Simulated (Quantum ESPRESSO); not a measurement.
PSiO3F3, finding a planted mistake in a log

A calculation, not a measurement. The program is pw.x of Quantum ESPRESSO 7.5 (plane-wave density functional theory). The cell is made up: 8 atoms on a quartz lattice with one site empty, with randomly drawn elements, strain and displacements, not relaxed. PseudoDojo standard norm-conserving files (v0.5 for PBE, v0.4.1 for LDA and PBEsol) set the functional; there is no spin polarisation, spin-orbit coupling or dispersion term, and the masses in the input are unused placeholders.

Intended input:

```
&control calculation='scf', pseudo_dir='./dojo.nc.sr.pbe.v0_5.standard.upf', outdir='./o', disk_io='medium', tprnfor=.true., tstress=.true. /
&system ibrav=0, nat=8, ntyp=4, nbnd=30, ecutwfc=84.00895049, nosym=.true., tot_charge=0,
 occupations='smearing', smearing='fd', degauss=0.0018374661
/
&electrons conv_thr=7.350e-09, electron_maxstep=60, /
ATOMIC_SPECIES
F 1.0 F.upf
O 1.0 O.upf
P 1.0 P.upf
Si 1.0 Si.upf
CELL_PARAMETERS angstrom
4.9293 0.0 0.0
-2.4646 4.2689 0.0
0.0 0.0 5.4104
ATOMIC_POSITIONS angstrom
P 2.2645 0.0783 3.5527
Si -1.1257 2.0695 1.7518
O 1.4515 1.0766 4.2752
O 3.2019 0.6411 2.4601
F 2.7824 2.5044 0.6988
F 0.2095 1.7612 1.1443
O -1.1157 3.1569 2.9465
F 0.8484 3.6632 4.8422
K_POINTS automatic
5 5 4 1 1 1
```

The log is shortened where brackets say so; the opening notice, blank lines, dates and the lines on written files are dropped, and the path of the files is cut. It prints rydbergs, bohrs and kilobars, and counts compression as positive stress. Where no state is partly filled, the Fermi energy that it prints is only some level between the filled and the empty states on the mesh, and need not lie in the true gap.

Log of the intended run:

```
     Program PWSCF v.7.5
     Parallel version (MPI & OpenMP), running on       1 processor cores
     Number of MPI processes:                 1
     Threads/MPI process:                     1
     [start-up lines left out]
     bravais-lattice index     =            0
     lattice parameter (alat)  =       9.3150  a.u.
     unit-cell volume          =     768.2936 (a.u.)^3
     number of atoms/cell      =            8
     number of atomic types    =            4
     number of electrons       =        48.00
     number of Kohn-Sham states=           30
     kinetic-energy cutoff     =      84.0090  Ry
     charge density cutoff     =     336.0358  Ry
     scf convergence threshold =      7.3E-09
     mixing beta               =       0.7000
     number of iterations used =            8  plain     mixing
     Exchange-correlation= PBE
                           (   1   4   3   4   0   0   0)
     [axes and pseudopotential details left out]
   Cartesian axes
     site n.     atom                  positions (alat units)
         1        P      tau(   1) = (   0.4593959   0.0158846   0.7207311  )
         2        Si     tau(   2) = (  -0.2283691   0.4198365   0.3553851  )
         3        O      tau(   3) = (   0.2944637   0.2184083   0.8673037  )
         4        O      tau(   4) = (   0.6495648   0.1300590   0.4990769  )
         5        F      tau(   5) = (   0.5644615   0.5080640   0.1417646  )
         6        F      tau(   6) = (   0.0425010   0.3572921   0.2321425  )
         7        O      tau(   7) = (  -0.2263405   0.6404358   0.5977522  )
         8        F      tau(   8) = (   0.1721137   0.7431481   0.9823301  )
     number of k points=    50  Fermi-Dirac smearing, width (Ry)=  0.0018
                       cart. coord. in units 2pi/alat
        k(    1) = (   0.1000000   0.1732039   0.1138848), wk =   0.0400000
        k(    2) = (   0.1000000   0.1732039   0.3416545), wk =   0.0400000
     [further k points left out]
     Dense  grid:    79967 G-vectors     FFT dimensions: (  60,  60,  60)
     Estimated max dynamical RAM per process >     101.75 MB
     Initial potential from superposition of free atoms
     starting charge      47.9992, renormalised to      48.0000
     Starting wfcs are   32 randomized atomic wfcs
     total cpu time spent up to now is       11.1 secs
     per-process dynamical memory:    79.5 Mb
     Self-consistent Calculation
     iteration #  1     ecut=    84.01 Ry     beta= 0.70
     Davidson diagonalization with overlap
     ethr =  1.00E-02,  avg # of iterations =  3.2
     total cpu time spent up to now is       47.1 secs
     total energy              =    -269.19282756 Ry
     estimated scf accuracy    <       1.60674127 Ry
     iteration #  2     ecut=    84.01 Ry     beta= 0.70
     Davidson diagonalization with overlap
     ethr =  3.35E-03,  avg # of iterations =  3.0
     total cpu time spent up to now is       83.3 secs
     total energy              =    -269.53952665 Ry
     estimated scf accuracy    <       1.69122598 Ry
     [iterations 3 to 9 left out]
     iteration # 10     ecut=    84.01 Ry     beta= 0.70
     Davidson diagonalization with overlap
     ethr =  7.90E-10,  avg # of iterations =  2.0
     total cpu time spent up to now is      298.7 secs
     total energy              =    -269.89638823 Ry
     estimated scf accuracy    <       0.00000008 Ry
     iteration # 11     ecut=    84.01 Ry     beta= 0.70
     Davidson diagonalization with overlap
     ethr =  1.77E-10,  avg # of iterations =  2.0
     total cpu time spent up to now is      325.0 secs
     End of self-consistent calculation
     [lines on levels left out]
     the Fermi energy is     2.7323 ev
!    total energy              =    -269.89638824 Ry
     estimated scf accuracy    <          1.8E-09 Ry
     smearing contrib. (-TS)   =       0.00000000 Ry
     internal energy E=F+TS    =    -269.89638824 Ry
     The total energy is F=E-TS. E is the sum of the following terms:
     one-electron contribution =    -148.43036662 Ry
     hartree contribution      =      98.15478505 Ry
     xc contribution           =     -65.91280633 Ry
     ewald contribution        =    -153.70800033 Ry
     convergence has been achieved in  11 iterations
     Forces acting on atoms (cartesian axes, Ry/au):
     atom    1 type  3   force =    -0.00604131    0.00274919    0.14966646
     atom    2 type  4   force =    -0.09133089   -0.05303611    0.08741221
     atom    3 type  2   force =     0.00546701   -0.03194799   -0.03789037
     atom    4 type  2   force =     0.03380119   -0.00374974   -0.03262525
     atom    5 type  1   force =    -0.02452482    0.02060275   -0.03147948
     atom    6 type  1   force =     0.09628164   -0.02841594   -0.02885395
     atom    7 type  2   force =     0.06749702    0.04637156    0.03044187
     atom    8 type  1   force =    -0.08114984    0.04742629   -0.13667149
     Total force =     0.306627     Total SCF correction =     0.000068
     Computing stress (Cartesian axis) and pressure
          total   stress  (Ry/bohr**3)                   (kbar)     P=       -2.50
   0.00020701  -0.00018867  -0.00035669           30.45      -27.75      -52.47
  -0.00018867  -0.00009451   0.00027028          -27.75      -13.90       39.76
  -0.00035669   0.00027028  -0.00016344          -52.47       39.76      -24.04
     init_run     :     10.59s CPU     11.01s WALL (       1 calls)
     electrons    :    306.05s CPU    313.86s WALL (       1 calls)
     forces       :      5.55s CPU      5.61s WALL (       1 calls)
     stress       :     17.61s CPU     17.74s WALL (       1 calls)
     [timing details left out]
     PWSCF        :   5m39.99s CPU   5m48.58s WALL
     JOB DONE.
```

A second run was made from an input with one planted mistake. Its log:

```
     Program PWSCF v.7.5
     Parallel version (MPI & OpenMP), running on       1 processor cores
     Number of MPI processes:                 1
     Threads/MPI process:                     1
     [start-up lines left out]
     bravais-lattice index     =            0
     lattice parameter (alat)  =       9.3150  a.u.
     unit-cell volume          =     768.2936 (a.u.)^3
     number of atoms/cell      =            8
     number of atomic types    =            4
     number of electrons       =        48.00
     number of Kohn-Sham states=           30
     kinetic-energy cutoff     =      84.0090  Ry
     charge density cutoff     =     336.0358  Ry
     scf convergence threshold =      7.3E-09
     mixing beta               =       0.7000
     number of iterations used =            8  plain     mixing
     Exchange-correlation= PBE
                           (   1   4   3   4   0   0   0)
     [axes and pseudopotential details left out]
   Cartesian axes
     site n.     atom                  positions (alat units)
         1        P      tau(   1) = (   0.4593959   0.0158846   0.7207311  )
         2        Si     tau(   2) = (  -0.2283691   0.4198365   0.3553851  )
         3        O      tau(   3) = (   0.2944637   0.2184083   0.8673037  )
         4        O      tau(   4) = (   0.6495648   0.1300590   0.4990769  )
         5        O      tau(   5) = (   0.5644615   0.5080640   0.1417646  )
         6        F      tau(   6) = (   0.0425010   0.3572921   0.2321425  )
         7        F      tau(   7) = (  -0.2263405   0.6404358   0.5977522  )
         8        F      tau(   8) = (   0.1721137   0.7431481   0.9823301  )
     number of k points=    50  Fermi-Dirac smearing, width (Ry)=  0.0018
                       cart. coord. in units 2pi/alat
        k(    1) = (   0.1000000   0.1732039   0.1138848), wk =   0.0400000
        k(    2) = (   0.1000000   0.1732039   0.3416545), wk =   0.0400000
     [further k points left out]
     Dense  grid:    79967 G-vectors     FFT dimensions: (  60,  60,  60)
     Estimated max dynamical RAM per process >     101.75 MB
     Initial potential from superposition of free atoms
     starting charge      47.9992, renormalised to      48.0000
     Starting wfcs are   32 randomized atomic wfcs
     total cpu time spent up to now is       10.0 secs
     per-process dynamical memory:    79.5 Mb
     Self-consistent Calculation
     iteration #  1     ecut=    84.01 Ry     beta= 0.70
     Davidson diagonalization with overlap
     ethr =  1.00E-02,  avg # of iterations =  3.3
     total cpu time spent up to now is       40.0 secs
     total energy              =    -268.42330782 Ry
     estimated scf accuracy    <       2.34464820 Ry
     iteration #  2     ecut=    84.01 Ry     beta= 0.70
     Davidson diagonalization with overlap
     ethr =  4.88E-03,  avg # of iterations =  3.0
     total cpu time spent up to now is       65.5 secs
     total energy              =    -267.54945167 Ry
     estimated scf accuracy    <       9.23047633 Ry
     [iterations 3 to 12 left out]
     iteration # 13     ecut=    84.01 Ry     beta= 0.70
     Davidson diagonalization with overlap
     ethr =  4.16E-10,  avg # of iterations =  2.4
     total cpu time spent up to now is      322.5 secs
     total energy              =    -269.52232265 Ry
     estimated scf accuracy    <       0.00000002 Ry
     iteration # 14     ecut=    84.01 Ry     beta= 0.70
     Davidson diagonalization with overlap
     ethr =  4.74E-11,  avg # of iterations =  2.0
     total cpu time spent up to now is      347.9 secs
     End of self-consistent calculation
     [lines on levels left out]
     the Fermi energy is     3.2517 ev
!    total energy              =    -269.52232266 Ry
     estimated scf accuracy    <          8.7E-10 Ry
     smearing contrib. (-TS)   =      -0.00000000 Ry
     internal energy E=F+TS    =    -269.52232266 Ry
     The total energy is F=E-TS. E is the sum of the following terms:
     one-electron contribution =    -148.85174713 Ry
     hartree contribution      =      97.86904373 Ry
     xc contribution           =     -65.75485739 Ry
     ewald contribution        =    -152.78476187 Ry
     convergence has been achieved in  14 iterations
     Forces acting on atoms (cartesian axes, Ry/au):
     atom    1 type  3   force =     0.15553671    0.18873650    0.25621966
     atom    2 type  4   force =    -0.18025327   -0.11505190   -0.19503646
     atom    3 type  2   force =    -0.01646193   -0.05611684   -0.06323515
     atom    4 type  2   force =     0.00281578   -0.06993804    0.03147660
     atom    5 type  2   force =     0.00066311    0.03836366    0.02059387
     atom    6 type  1   force =     0.13453561   -0.03136927    0.02232344
     atom    7 type  1   force =    -0.00430068    0.00990877    0.08085434
     atom    8 type  1   force =    -0.09253532    0.03546712   -0.15319631
     Total force =     0.532879     Total SCF correction =     0.000055
     Computing stress (Cartesian axis) and pressure
          total   stress  (Ry/bohr**3)                   (kbar)     P=       50.68
   0.00046468   0.00007555  -0.00016966           68.36       11.11      -24.96
   0.00007555   0.00054475   0.00061190           11.11       80.14       90.01
  -0.00016966   0.00061190   0.00002411          -24.96       90.01        3.55
     init_run     :      9.70s CPU      9.92s WALL (       1 calls)
     electrons    :    324.45s CPU    337.84s WALL (       1 calls)
     forces       :      5.46s CPU      5.52s WALL (       1 calls)
     stress       :     15.68s CPU     15.80s WALL (       1 calls)
     [timing details left out]
     PWSCF        :   5m55.57s CPU   6m10.10s WALL
     JOB DONE.
```

Question: what was wrong in the second input?

Answer: two atoms have their elements exchanged. The input lines that differ, file-writing options aside:

```
- F 2.7824 2.5044 0.6988
+ O 2.7824 2.5044 0.6988
- O -1.1157 3.1569 2.9465
+ F -1.1157 3.1569 2.9465
```

|  | intended run | run with the mistake |
| --- | --- | --- |
| free energy (eV) | -3672.127 | -3667.038 |
| smearing term -TS (eV) | 0.0000 | 0.0000 |
| pressure (GPa) | -0.25 | 5.07 |
| largest force component (eV/Å) | 3.848 | 6.588 |
| largest change of a force component (eV/Å) |  | 7.262 |
| iterations | 11 | 14 |

For scale, a rerun of the intended cell at 1437 eV and a 7 x 7 x 6 mesh moved values by no more than 0.003 eV in energy, 0.03 GPa in stress and 0.003 eV/Å in force.